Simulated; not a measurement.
Input and command of a plane-wave DFT calculation:

```yaml
crystal:
  lattice:
    - [0.0, 3.9160080546, 3.9160080546]
    - [3.9160080546, 0.0, 3.9160080546]
    - [3.9160080546, 3.9160080546, 0.0]
  atoms:
    - { symbol: Cs, position: [0.25, 0.25, 0.25] }
    - { symbol: S, position: [0.0, 0.0, 0.0], spin: 2.05 }
    - { symbol: O, position: [0.6517887851, 0.0446336446, 0.6517887851], spin: 1.74 }
    - { symbol: O, position: [0.6517887851, 0.6517887851, 0.0446336446], spin: 1.74 }
    - { symbol: O, position: [0.6517887851, 0.6517887851, 0.6517887851], spin: 1.74 }
    - { symbol: O, position: [0.0446336446, 0.6517887851, 0.6517887851], spin: 1.74 }
basis:
  ecutwfc: 420
kpoints:
  mp_grid: { grid: [8, 8, 8] }
hamiltonian:
  xc: pbe
scf:
  occupations: { method: gaussian, width: 0.01 }
output:
  forces: true
  stress: true
  eigenvalues: true
  populations: true
magnetization:
  spin_polarized: true
relax:
  adjacent_minimum: "off"
  f_tol: 0.01
  max_steps: 80
  cell: { stress_tol: 0.05 }
```

```bash
dft run input.yaml --threads 1 --pin off --max-ram 2560MiB --backend cpu --events-out ev --progress --plain --runs-dir out
```

Processor: Oxide Virtual Turin-like Processor (Zen 5), 1 thread, on a host shared with other jobs.

How long does it run, and how much memory does it take?

About 41 s on 1 thread of Oxide Virtual Turin-like Processor (Zen 5) (shared host), peak memory 0.52 GiB. It solves 31 bands at 29 k points (the mesh reduced by symmetry) with about 2397 plane waves (on the last cell), in 20 SCF iterations over 2 ionic steps.
